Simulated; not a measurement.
CmSiO4 in the zircon structure

Method: PBE, scalar-relativistic; collinear spin; PAW, 420 eV, Γ-centred 6×6×6 mesh, 0.05 eV Gaussian smearing; PAW files: the program's generated set soft_2.

```
Si Cm O
1.0
    -3.52205    3.52205    3.14674
     3.52205   -3.52205    3.14674
     3.52205    3.52205   -3.14674
Si Cm O
2 2 8
Cartesian
  0.0000 0.0000 3.1467
  3.5220 0.0000 1.5734
  0.0000 3.5220 1.5734
  0.0000 0.0000 0.0000
  3.5220 2.2648 -1.0590
  3.5220 1.2572 2.6324
  3.5220 -1.2572 2.6324
  0.0000 1.2572 2.0877
  1.2572 0.0000 4.2058
  4.7792 0.0000 0.5143
  2.2648 0.0000 0.5143
  2.2648 3.5220 1.0590
```

The structure was built from a prototype; whether the compound forms in it isn't claimed.

Magnetic state: ferromagnetic, site spin moments Cm 5.92; O -0.09 μB.

Cell and atoms are those of this level's equilibrium.

Path: Γ–X–M–Γ–Z | Z0–M | X–P–N–Γ, with Γ = (0.000, 0.000, 0.000), X = (0.000, 0.000, 0.500), M = (-0.500, 0.500, 0.500), Z = (0.450, 0.450, -0.450), Z0 = (-0.450, 0.550, 0.450), P = (0.250, 0.250, 0.250), N = (0.000, 0.500, 0.000) in reciprocal vectors of the calculation's cell.

Q: Is it a metal or an insulator, and if it has a gap, where are the band edges on this path?

A: A metal: bands cross the Fermi level.

Bands as a text map, energy in eV from the Fermi level (dashes), each leg drawn with the same width, + spin up, o spin down, # both:
```
  5.57 |##            +#+                         ##
  5.14 |                                            
  4.71 |                                            
  4.29 |                                            
  3.86 |                                            
  3.43 |                                            
  3.00 |oooooooooooooooooooooooooooooooooooooooooooo
  2.57 |oooooooooooooooooooooooooooooooooooooooooooo
  2.14 |                                            
  1.71 |                                            
  1.29 |                                            
  0.86 |                                            
  0.43 |        +  +      ++++++                    
  0.00 |++++++++++++++++++++++++++++++++++++++++++++
 -0.43 |####+ +++++++######+++++++++  ++++++########
 -0.86 |########+#########+##################+++####
 -1.29 |############################################
 -1.71 |#####+###########  #########+###############
 -2.14 |########+###################################
 -2.57 |++#######++####++###++++++++##o    #######++
 -3.00 |########    ######+####     ################
 -3.43 |####    ####################        oo######
 -3.86 |#####oo##  # #o#  #o        oo########### o#
 -4.29 |##  ###+########## +########################
 -4.71 | #### ######+## +#o#########        +###### 
 -5.14 |#+            +#####                      ##
 -5.57 |  ####o      #              #########oo     
 -6.00 |##  # +#o  o# ### ####o           +##++#####
        Γ    X    M    Γ    ZZ     MX    P    N    Γ
```

Semilocal functionals without a Hubbard U often give a metal, as here, for f-electron compounds that are insulators. Scalar-relativistic only: spin–orbit splittings of the heavy atoms' levels are missing. The run wasn't fully tested for a lower electronic state. Site moments are of spin, integrated over atomic spheres.

Timing: the run behind this (12 atoms in its input, 3 SCF iterations) took 22 s of wall time on 8 threads (processor not recorded). The program was a development build.
